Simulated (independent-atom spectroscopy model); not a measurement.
# ScCu₂: microprobe k-ratios

Material: ScCu₂, density 6.395 g/cm³ (from a DFT-relaxed cell). k-ratios are calculated against notional pure-element standards by Monte Carlo with 8000 tracks; absorption is included, secondary fluorescence is not, and H to Be give no line.

Input settings:

```yaml
task: "epma"
elements: ["Sc", "Cu"]
counts: [1, 2]
density: 6.395   # g/cm^3
beam_energy: 15.0   # keV
take_off_angle: 40   # deg
```

Beam 15 keV at normal incidence, take-off angle 40°.

```
 line  mass share (%)  k-ratio  k / mass fraction  escaping fraction  mean depth (nm)
Sc Kα            26.1    0.262               1.00               0.94              240
Cu Kα            73.9    0.721               0.98               0.99              170
```

Run: 0.55 s of CPU time on 1 thread of Intel(R) Xeon(R) Processor @ 2.60GHz (shared host), peak memory 0.87 GiB. The time includes the standards where they had not yet been cached.
